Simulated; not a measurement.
A geometry of ScF$_{3}$ away from equilibrium: step 14 of the relaxation of a relaxed ScF3 cell shaken by Gaussian noise of σ = 0.08 Å a coordinate. Computed with PBEsol (plane waves to 420 eV, PAW, scalar-relativistic). Γ-centred k-mesh 6×6×6 on the run's cell (coarser than for final values), Fermi–Dirac smearing 0.05 eV.

```xyz
8
Lattice="4.1800 0.2620 0.3499 0.2620 4.7649 0.2619 0.3499 0.2619 4.1803" Properties=species:S:1:pos:R:3 pbc="T T T"
F      1.1980     0.2642     2.4007
F      3.4787    -0.3288     1.5409
F     -0.5703     1.7917     1.3220
F      0.6392     2.6466     3.2215
F      2.4002     1.1987    -0.2276
F      1.8414     3.5812     0.5932
Sc     0.4529     0.6004     0.1676
Sc     2.5865     3.2449     2.8262
```

**Question.** Which atoms carry the largest force, and which way does it point?

**Answer.** 0.02 eV/Å, on F1, F4, F5, F6 (atoms numbered as listed); on F1 its components are (-0.01, 0.00, -0.02).

**Question.** What is the pressure?

**Answer.** +9.0 GPa, compression positive.

**Question.** How much energy per atom can still be gained by relaxing?

**Answer.** 0.12 eV/atom; the path ends in P-1 (No. 2).

No spin polarisation in the result.

The end of the path is a generated cell of ScF3: the first start was made by placing the elements on the sites of a structure type, and the end was not matched to a known phase here, so it may be hypothetical.
